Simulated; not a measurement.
**Data sheet: K3Sb (DFT)**

K3Sb:
```xyz
4
Lattice="0.0000 4.2780 4.2780 4.2780 0.0000 4.2780 4.2780 4.2780 0.0000" Properties=species:S:1:pos:R:3 pbc="T T T"
K      4.2780     4.2780     4.2780
K      6.4170     6.4170     6.4170
K      2.1390     2.1390     2.1390
Sb     0.0000     0.0000     0.0000
```

Space group Fm-3m (No. 225); conventional cell a = 8.556 Å, b = 8.556 Å, c = 8.556 Å, α = 90.00°, β = 90.00°, γ = 90.00°.

Method: plane-wave PAW PBE. Structure relaxed to zero pressure with the same functional. Other levels are named where they apply.

**Cell and energy**

- Volume per atom: 39.15 Å³
- Density: 2.54 g/cm³
- Formation energy from the elements (no fitted shifts): -0.39 eV/atom

**Electronic structure**

* **Band gap**: 0.67 eV (direct)
* **Valence-band maximum**: at Γ
* **Conduction-band minimum**: at Γ
* **Electron effective mass**: 0.11 mₑ (isotropic)
* **Hole effective mass, band 1 of 3 at the edge**: 9.4 along [100], 9.4 along [110], 5.5 along [111] (mₑ)
* **Hole effective mass, band 2 of 3 at the edge**: 9.4 along [100], 4.5 along [110], 5.5 along [111] (mₑ)
* **Hole effective mass, band 3 of 3 at the edge**: 0.12 along [100], 0.13 along [110], 0.13 along [111] (mₑ)

**Mechanics**

Bulk modulus (Birch–Murnaghan fit): 13.1 GPa
Pressure derivative B′: 4.3

The first step of the workflow began from a Materials Project structure, measured or hypothetical; the Crystallography Open Database files this formula in space group No. 225, but the cells were not matched. Whether it is the stable phase at ambient conditions was not checked. The cell was relaxed with PBE under the symmetry of its start; whether a distortion lowers the energy is not shown. The references are the lowest solids computed at this level, not always the standard phases. Scalar-relativistic: spin–orbit coupling is off unless named, which matters more the heavier the elements.

Potentials: the later of the program's two PAW sets.
